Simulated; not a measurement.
## Relaxation of CrB-type AcAs, step by step

The computed numbers are results of PBEsol, scalar-relativistic (no spin polarisation) in a plane-wave PAW code at 600 eV, Γ-centred 4×4×4 mesh, 0.05 eV Gaussian smearing; PAW files: the program's generated set soft_2.

The cell came from substitution into a structure type; whether the compound takes it is for experiment to say.

```yaml
crystal:
  lattice:
    - [2.340891501, -6.1858895011, 0.0]
    - [2.340891501, 6.1858895011, 0.0]
    - [0.0, 0.0, 4.6132430317]
  atoms:
    - { symbol: Ac, position: [0.85475, 0.14525, 0.25] }
    - { symbol: Ac, position: [0.14525, 0.85475, 0.75] }
    - { symbol: As, position: [0.564, 0.436, 0.25] }
    - { symbol: As, position: [0.436, 0.564, 0.75] }
basis:
  ecutwfc: 600
  ecutrho_ratio: 5
kpoints:
  mp_grid: { grid: [4, 4, 4] }
hamiltonian:
  xc: pbesol
scf:
  occupations: { method: gaussian, width: 0.05 }
output:
  forces: true
  stress: true
  eigenvalues: true
relax:
  f_tol: 0.04
  max_steps: 40
  cell: { stress_tol: 0.4, fix: [volume] }
```

Launched as:
```sh
dft run input.yaml --threads 4 --pin off --max-ram 4096MiB --backend cpu --events-out ev --progress --plain --runs-dir out
```

Positions (Å) and forces (eV/Å) at the first step:

```xyz
4
Lattice="2.341 -6.186 0.000 2.341 6.186 0.000 0.000 0.000 4.613" Properties=species:S:1:pos:R:3:forces:R:3 pbc="T T T"
Ac    2.341   -4.389    1.153    0.000   -0.695    0.000
Ac    2.341    4.389    3.460    0.000    0.695    0.000
As    2.341   -0.792    1.153    0.000   -1.025    0.000
As    2.341    0.792    3.460    0.000    1.025    0.000
```

**Question.** Where does the relaxation end?

**Answer.** After 7 further evaluations the energy is 414.3 meV/atom lower and the largest force component 0.017 eV/Å; space group Cmcm. The volume was held, and the pressure there is -4.4 GPa, so this isn't the equilibrium cell, whose volume is 29.9 against 33.4 Å³/atom here.
```xyz
4
Lattice="2.179 -6.398 0.000 2.179 6.398 0.000 0.000 0.000 4.792" Properties=species:S:1:pos:R:3 pbc="T T T"
Ac    2.179   -4.755    1.198
Ac    2.179    4.755    3.594
As    2.179   -1.586    1.198
As    2.179    1.586    3.594
```

The course:

```
step  E − E(end) (meV/atom)  largest force component (eV/Å)  P (GPa)  a (Å)  b (Å)  c (Å)  accepted
   1                 414.29                           1.025    -6.22  6.614  6.614  4.613       yes
   2                 247.02                           1.307    -6.17  6.424  6.424  4.836       yes
   3                 112.77                           1.034    -6.23  6.411  6.411  4.955       yes
   4                  29.32                           0.493    -5.81  6.557  6.557  4.872       yes
   5                   8.58                           0.109    -5.20  6.676  6.676  4.957       yes
   6                   0.84                           0.070    -4.77  6.698  6.698  4.837       yes
   7                   0.02                           0.017    -4.39  6.759  6.759  4.792       yes
   8                   0.00                           0.017    -4.39  6.759  6.759  4.792       yes
```

Late in the path the plane-wave basis is renewed for the changed cell, which shifts energy and pressure at the same geometry (Pulay error), so rows before the renewal hold an offset.

Step 7 in full:

```xyz
4
Lattice="2.179 -6.398 0.000 2.179 6.398 0.000 0.000 0.000 4.792" Properties=species:S:1:pos:R:3:forces:R:3 pbc="T T T"
Ac    2.179   -4.755    1.198    0.000    0.017    0.000
Ac    2.179    4.755    3.594    0.000   -0.017    0.000
As    2.179   -1.586    1.198    0.000   -0.012    0.000
As    2.179    1.586    3.594    0.000    0.012    0.000
```

Cost: 28 s on 4 threads of Arm Neoverse V2 (shared host), peak memory 0.91 GiB.

No spin–orbit coupling, a notable omission for heavy elements. The k-mesh is coarse, so small energy differences aren't converged.
